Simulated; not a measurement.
GaN:
Space group P6₂22 (No. 180); a = b = 3.1252 Å, c = 7.3585 Å, α = β = 90.00°, γ = 120.00°

```tsv
atom	site	symmetry	x	y	z
Ga	3d	222	0.5000	0.0000	0.5000
N	3c	222	0.5000	0.0000	0.0000
```

This is the PBEsol-relaxed structure.

Q: All from DFT-PBEsol with PAW potentials, unless another level is named. Predict the Born charges (a third of the trace).

A: Ga +3.00, N -3.00 e.

Q: And the electronic dielectric constant ε∞ (DFPT)?

A: 7.55 (xx = yy), 7.90 (zz).

Space group P6_222. The start of the workflow was typed in or built on a structure type; neither database checked (COD, Materials Project) lists it. It is not the phase usual at ambient conditions (space group No. 186, 216). The PBEsol relaxation kept the symmetry of its start; its stability against distortions is not shown here. Spin–orbit coupling is left out wherever it is not named.

Potentials: the later of the program's two PAW sets.
